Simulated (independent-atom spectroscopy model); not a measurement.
# X-ray reflectivity of SnO₂ / Al₂O₃

Model calculation of the specular X-ray reflectivity by Parratt recursion with Névot-Croce roughness and Henke factors; no beam divergence or background; θ is the grazing angle of incidence, not 2θ. Photon energy 6930.3 eV; layers from the top.

```
layer  density (g/cm³)  thickness (nm)  roughness of its top (nm)
 SnO₂             6.25            2.61                       0.55
Al₂O₃             3.95       substrate                       0.87
```

```
θ (°)  log₁₀ R
  0.1    -0.02
 0.15    -0.03
  0.2    -0.05
 0.25    -0.06
  0.3    -0.10
 0.35    -0.57
  0.4    -1.02
 0.45    -1.29
  0.5    -1.49
 0.55    -1.66
  0.6    -1.81
 0.65    -1.95
  0.7    -2.08
 0.75    -2.20
  0.8    -2.31
 0.85    -2.43
  0.9    -2.54
 0.95    -2.65
    1    -2.76
 1.05    -2.87
  1.1    -2.98
 1.15    -3.09
  1.2    -3.20
 1.25    -3.32
  1.3    -3.43
 1.35    -3.54
  1.4    -3.65
 1.45    -3.76
  1.5    -3.87
 1.55    -3.98
  1.6    -4.09
 1.65    -4.20
  1.7    -4.30
 1.75    -4.40
  1.8    -4.50
 1.85    -4.59
  1.9    -4.68
 1.95    -4.77
    2    -4.85
 2.05    -4.93
  2.1    -5.01
 2.15    -5.09
  2.2    -5.16
 2.25    -5.24
  2.3    -5.31
 2.35    -5.39
  2.4    -5.47
 2.45    -5.54
  2.5    -5.62
 2.55    -5.70
  2.6    -5.78
 2.65    -5.86
  2.7    -5.95
 2.75    -6.03
  2.8    -6.12
 2.85    -6.20
  2.9    -6.29
 2.95    -6.38
    3    -6.47
 3.05    -6.56
```

The reflectivity stays below one half from 0.35° on. Away from its ends the grid shows no minima deeper than 0.02 in log₁₀ R, and log₁₀ R is -6.6 at 3.05°.
